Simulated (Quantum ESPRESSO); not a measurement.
## PSiF3O3 (one run as intended and one with a planted mistake)

Computed values, not a measurement. The program is pw.x of Quantum ESPRESSO 7.5 (plane-wave density functional theory). The cell is made up: 8 atoms on a quartz lattice with one site empty, with randomly drawn elements, strain and displacements, not relaxed. PseudoDojo standard norm-conserving files (v0.5 for PBE, v0.4.1 for LDA and PBEsol) set the functional; there is no spin polarisation, spin-orbit coupling or dispersion term, and the masses in the input are unused placeholders.

Intended input:

```
&control calculation='scf', pseudo_dir='./dojo.nc.sr.pbe.v0_5.standard.upf', outdir='./o', disk_io='low', tprnfor=.true., tstress=.true. /
&system ibrav=0, nat=8, ntyp=4, nbnd=30, ecutwfc=84.00895049, nosym=.true., tot_charge=0,
 occupations='smearing', smearing='fd', degauss=0.0018374661
/
&electrons conv_thr=7.350e-09, electron_maxstep=60, /
ATOMIC_SPECIES
F 1.0 F.upf
O 1.0 O.upf
P 1.0 P.upf
Si 1.0 Si.upf
CELL_PARAMETERS angstrom
5.0185 0.0008 -0.0255
-2.5085 4.315 0.0218
-0.0283 0.0116 5.6464
ATOMIC_POSITIONS angstrom
P -1.2178 1.9534 1.8864
Si 1.3057 2.3612 0.0437
F 1.3699 1.1824 4.4096
O 3.3502 0.6118 2.5683
O 2.8394 2.5402 0.6511
F 0.2689 1.7902 1.2239
O -1.081 3.1195 3.0702
F 0.7691 3.6666 4.9574
K_POINTS automatic
5 5 4 1 1 1
```

The log is shortened where brackets say so; the opening notice, blank lines, dates and the lines on written files are dropped, and the path of the files is cut. It prints rydbergs, bohrs and kilobars, and counts compression as positive stress. Where no state is partly filled, the Fermi energy that it prints is only some level between the filled and the empty states on the mesh, and need not lie in the true gap.

Log of the intended run:

```
     Program PWSCF v.7.5
     Parallel version (MPI & OpenMP), running on       4 processor cores
     Number of MPI processes:                 4
     Threads/MPI process:                     1
     [start-up lines left out]
     bravais-lattice index     =            0
     lattice parameter (alat)  =       9.4837  a.u.
     unit-cell volume          =     825.1830 (a.u.)^3
     number of atoms/cell      =            8
     number of atomic types    =            4
     number of electrons       =        48.00
     number of Kohn-Sham states=           30
     kinetic-energy cutoff     =      84.0090  Ry
     charge density cutoff     =     336.0358  Ry
     scf convergence threshold =      7.3E-09
     mixing beta               =       0.7000
     number of iterations used =            8  plain     mixing
     Exchange-correlation= PBE
                           (   1   4   3   4   0   0   0)
     [axes and pseudopotential details left out]
   Cartesian axes
     site n.     atom                  positions (alat units)
         1        P      tau(   1) = (  -0.2426590   0.3892348   0.3758844  )
         2        Si     tau(   2) = (   0.2601740   0.4704931   0.0087077  )
         3        F      tau(   3) = (   0.2729665   0.2356052   0.8786576  )
         4        O      tau(   4) = (   0.6675614   0.1219074   0.5117599  )
         5        O      tau(   5) = (   0.5657793   0.5061606   0.1297383  )
         6        F      tau(   6) = (   0.0535811   0.3567155   0.2438745  )
         7        O      tau(   7) = (  -0.2154002   0.6215920   0.6117685  )
         8        F      tau(   8) = (   0.1532510   0.7306073   0.9878123  )
     number of k points=    50  Fermi-Dirac smearing, width (Ry)=  0.0018
                       cart. coord. in units 2pi/alat
        k(    1) = (   0.1005388   0.1741907   0.1112470), wk =   0.0400000
        k(    2) = (   0.1016680   0.1737245   0.3334556), wk =   0.0400000
     [further k points left out]
     Dense  grid:    85861 G-vectors     FFT dimensions: (  60,  60,  64)
     Estimated max dynamical RAM per process >     172.56 MB
     Estimated total dynamical RAM >     627.37 MB
     Initial potential from superposition of free atoms
     starting charge      47.9992, renormalised to      48.0000
     Starting wfcs are   32 randomized atomic wfcs
     total cpu time spent up to now is        4.5 secs
     per-process dynamical memory:   134.8 Mb
     Self-consistent Calculation
     iteration #  1     ecut=    84.01 Ry     beta= 0.70
     Davidson diagonalization with overlap
     ethr =  1.00E-02,  avg # of iterations =  3.0
     total cpu time spent up to now is       13.2 secs
     total energy              =    -268.52932442 Ry
     estimated scf accuracy    <       2.15325224 Ry
     iteration #  2     ecut=    84.01 Ry     beta= 0.70
     Davidson diagonalization with overlap
     ethr =  4.49E-03,  avg # of iterations =  3.1
     total cpu time spent up to now is       21.5 secs
     total energy              =    -267.61130341 Ry
     estimated scf accuracy    <       9.55168211 Ry
     [iterations 3 to 11 left out]
     iteration # 12     ecut=    84.01 Ry     beta= 0.70
     Davidson diagonalization with overlap
     ethr =  5.26E-10,  avg # of iterations =  2.7
     total cpu time spent up to now is       96.0 secs
     total energy              =    -269.57506342 Ry
     estimated scf accuracy    <       0.00000007 Ry
     iteration # 13     ecut=    84.01 Ry     beta= 0.70
     Davidson diagonalization with overlap
     ethr =  1.41E-10,  avg # of iterations =  2.0
     total cpu time spent up to now is      102.7 secs
     End of self-consistent calculation
     [lines on levels left out]
     the Fermi energy is     3.1026 ev
!    total energy              =    -269.57506344 Ry
     estimated scf accuracy    <          6.4E-09 Ry
     smearing contrib. (-TS)   =      -0.00000000 Ry
     internal energy E=F+TS    =    -269.57506344 Ry
     The total energy is F=E-TS. E is the sum of the following terms:
     one-electron contribution =    -152.90051903 Ry
     hartree contribution      =      99.09742869 Ry
     xc contribution           =     -65.33324823 Ry
     ewald contribution        =    -150.43872487 Ry
     convergence has been achieved in  13 iterations
     Forces acting on atoms (cartesian axes, Ry/au):
     atom    1 type  3   force =    -0.26142509    0.06608560    0.44975003
     atom    2 type  4   force =     0.13202723   -0.06218587   -0.20342783
     atom    3 type  1   force =    -0.03045910    0.10251347    0.14430177
     atom    4 type  2   force =     0.06983971    0.10663176   -0.16457961
     atom    5 type  2   force =    -0.01746116   -0.02393064   -0.00830773
     atom    6 type  1   force =     0.10865366   -0.02512768   -0.06535296
     atom    7 type  2   force =    -0.00440676   -0.14461874   -0.20653124
     atom    8 type  1   force =     0.00323150   -0.01936790    0.05414757
     Total force =     0.705565     Total SCF correction =     0.000109
     Computing stress (Cartesian axis) and pressure
          total   stress  (Ry/bohr**3)                   (kbar)     P=      -81.39
   0.00028693  -0.00001397  -0.00035873           42.21       -2.06      -52.77
  -0.00001397  -0.00087111  -0.00038642           -2.06     -128.14      -56.84
  -0.00035873  -0.00038642  -0.00107555          -52.77      -56.84     -158.22
     init_run     :      4.05s CPU      4.33s WALL (       1 calls)
     electrons    :     97.15s CPU     98.27s WALL (       1 calls)
     forces       :      1.55s CPU      1.60s WALL (       1 calls)
     stress       :      4.40s CPU      4.41s WALL (       1 calls)
     [timing details left out]
     PWSCF        :   1m47.35s CPU   1m48.90s WALL
     JOB DONE.
```

A second run has one planted mistake: the smearing is too wide. The input lines that differ, file-writing options aside:

```
- &system ibrav=0, nat=8, ntyp=4, nbnd=30, ecutwfc=84.00895049, nosym=.true., tot_charge=0,
+ &system ibrav=0, nat=8, ntyp=4, nbnd=48, ecutwfc=84.00895049, nosym=.true., tot_charge=0,
-  occupations='smearing', smearing='fd', degauss=0.0018374661
+  occupations='smearing', smearing='fd', degauss=0.0426292137
```

Its log:

```
     Program PWSCF v.7.5
     Parallel version (MPI & OpenMP), running on       4 processor cores
     Number of MPI processes:                 4
     Threads/MPI process:                     1
     [start-up lines left out]
     bravais-lattice index     =            0
     lattice parameter (alat)  =       9.4837  a.u.
     unit-cell volume          =     825.1830 (a.u.)^3
     number of atoms/cell      =            8
     number of atomic types    =            4
     number of electrons       =        48.00
     number of Kohn-Sham states=           48
     kinetic-energy cutoff     =      84.0090  Ry
     charge density cutoff     =     336.0358  Ry
     scf convergence threshold =      7.3E-09
     mixing beta               =       0.7000
     number of iterations used =            8  plain     mixing
     Exchange-correlation= PBE
                           (   1   4   3   4   0   0   0)
     [axes and pseudopotential details left out]
   Cartesian axes
     site n.     atom                  positions (alat units)
         1        P      tau(   1) = (  -0.2426590   0.3892348   0.3758844  )
         2        Si     tau(   2) = (   0.2601740   0.4704931   0.0087077  )
         3        F      tau(   3) = (   0.2729665   0.2356052   0.8786576  )
         4        O      tau(   4) = (   0.6675614   0.1219074   0.5117599  )
         5        O      tau(   5) = (   0.5657793   0.5061606   0.1297383  )
         6        F      tau(   6) = (   0.0535811   0.3567155   0.2438745  )
         7        O      tau(   7) = (  -0.2154002   0.6215920   0.6117685  )
         8        F      tau(   8) = (   0.1532510   0.7306073   0.9878123  )
     number of k points=    50  Fermi-Dirac smearing, width (Ry)=  0.0426
                       cart. coord. in units 2pi/alat
        k(    1) = (   0.1005388   0.1741907   0.1112470), wk =   0.0400000
        k(    2) = (   0.1016680   0.1737245   0.3334556), wk =   0.0400000
     [further k points left out]
     Dense  grid:    85861 G-vectors     FFT dimensions: (  60,  60,  64)
     Estimated max dynamical RAM per process >     225.90 MB
     Estimated total dynamical RAM >     840.71 MB
     Initial potential from superposition of free atoms
     starting charge      47.9992, renormalised to      48.0000
     Starting wfcs are   32 randomized atomic wfcs +   16 random wfcs
     total cpu time spent up to now is        5.7 secs
     per-process dynamical memory:   174.1 Mb
     Self-consistent Calculation
     iteration #  1     ecut=    84.01 Ry     beta= 0.70
     Davidson diagonalization with overlap
     ethr =  1.00E-02,  avg # of iterations =  6.4
     total cpu time spent up to now is       23.6 secs
     total energy              =    -268.63166371 Ry
     estimated scf accuracy    <       2.04095625 Ry
     iteration #  2     ecut=    84.01 Ry     beta= 0.70
     Davidson diagonalization with overlap
     ethr =  4.25E-03,  avg # of iterations =  2.3
     total cpu time spent up to now is       35.8 secs
     total energy              =    -267.71172869 Ry
     estimated scf accuracy    <       9.35883700 Ry
     [iterations 3 to 11 left out]
     iteration # 12     ecut=    84.01 Ry     beta= 0.70
     Davidson diagonalization with overlap
     ethr =  1.46E-10,  avg # of iterations =  2.0
     total cpu time spent up to now is      138.2 secs
     total energy              =    -269.60151552 Ry
     estimated scf accuracy    <       0.00000001 Ry
     iteration # 13     ecut=    84.01 Ry     beta= 0.70
     Davidson diagonalization with overlap
     ethr =  2.34E-11,  avg # of iterations =  2.0
     total cpu time spent up to now is      147.8 secs
     End of self-consistent calculation
     [lines on levels left out]
     the Fermi energy is     3.3103 ev
!    total energy              =    -269.60151553 Ry
     estimated scf accuracy    <          1.5E-09 Ry
     smearing contrib. (-TS)   =      -0.07250688 Ry
     internal energy E=F+TS    =    -269.52900864 Ry
     The total energy is F=E-TS. E is the sum of the following terms:
     one-electron contribution =    -152.92111317 Ry
     hartree contribution      =      99.16268986 Ry
     xc contribution           =     -65.33186046 Ry
     ewald contribution        =    -150.43872487 Ry
     convergence has been achieved in  13 iterations
     Forces acting on atoms (cartesian axes, Ry/au):
     atom    1 type  3   force =    -0.25449075    0.05056894    0.38855487
     atom    2 type  4   force =     0.12659654   -0.05927877   -0.20325446
     atom    3 type  1   force =    -0.02764179    0.09712395    0.13146064
     atom    4 type  2   force =     0.06307711    0.10783609   -0.14077848
     atom    5 type  2   force =    -0.00090776   -0.02000818    0.00448333
     atom    6 type  1   force =     0.09833835   -0.03314187   -0.04279554
     atom    7 type  2   force =    -0.00657769   -0.13342874   -0.18101853
     atom    8 type  1   force =     0.00160598   -0.00967141    0.04334818
     Total force =     0.638488     Total SCF correction =     0.000068
     Computing stress (Cartesian axis) and pressure
          total   stress  (Ry/bohr**3)                   (kbar)     P=      -56.75
   0.00047369  -0.00001490  -0.00039769           69.68       -2.19      -58.50
  -0.00001490  -0.00078757  -0.00038598           -2.19     -115.86      -56.78
  -0.00039769  -0.00038598  -0.00084353          -58.50      -56.78     -124.09
     init_run     :      5.18s CPU      5.59s WALL (       1 calls)
     electrons    :    140.61s CPU    142.14s WALL (       1 calls)
     forces       :      1.72s CPU      1.77s WALL (       1 calls)
     stress       :      5.76s CPU      5.77s WALL (       1 calls)
     [timing details left out]
     PWSCF        :   2m33.52s CPU   2m35.60s WALL
     JOB DONE.
```

|  | intended run | run with the mistake |
| --- | --- | --- |
| free energy (eV) | -3667.756 | -3668.115 |
| smearing term -TS (eV) | 0.0000 | -0.9865 |
| pressure (GPa) | -8.14 | -5.68 |
| largest force component (eV/Å) | 11.564 | 9.990 |
| largest change of a force component (eV/Å) |  | 1.573 |
| iterations | 13 | 13 |

For scale, a rerun of the intended cell at 1437 eV and a 7 x 7 x 6 mesh moved values by no more than 0.003 eV in energy, 0.03 GPa in stress and 0.002 eV/Å in force. The number of bands, nbnd, was set by rule from the electron count and the smearing, so it follows the mistake.